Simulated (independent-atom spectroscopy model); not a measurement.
YSi₂Rh₂: microprobe k-ratios

Material: YSi₂Rh₂, density 7.23 g/cm³ (from a cell in the Crystallography Open Database). Simulated microprobe data: single-scattering Monte Carlo (8000 tracks, Dirac elastic cross sections, Joy-Luo stopping), k-ratios against notional pure-element standards, absorption on the way out, no fluorescence or Coster-Kronig feeding. H to Be give no line.

Input settings:

```yaml
task: "epma"
elements: ["Y", "Si", "Rh"]
counts: [1, 2, 2]
density: 7.23   # g/cm^3
beam_energy: 5.0   # keV
take_off_angle: 40   # deg
```

Beam 5 keV at normal incidence, take-off angle 40°.

```tsv
line	mass share (%)	k-ratio	k / mass fraction	escaping fraction	mean depth (nm)
Y Lα	25.3	0.239	0.94	0.95	33
Si Kα	16.0	0.202	1.26	0.95	35
Rh Lα	58.7	0.538	0.92	0.97	26
```

Run: 0.50 s of CPU time on 1 thread of Intel(R) Xeon(R) Processor @ 2.60GHz (shared host), peak memory 0.87 GiB. The time includes the standards where they had not yet been cached.
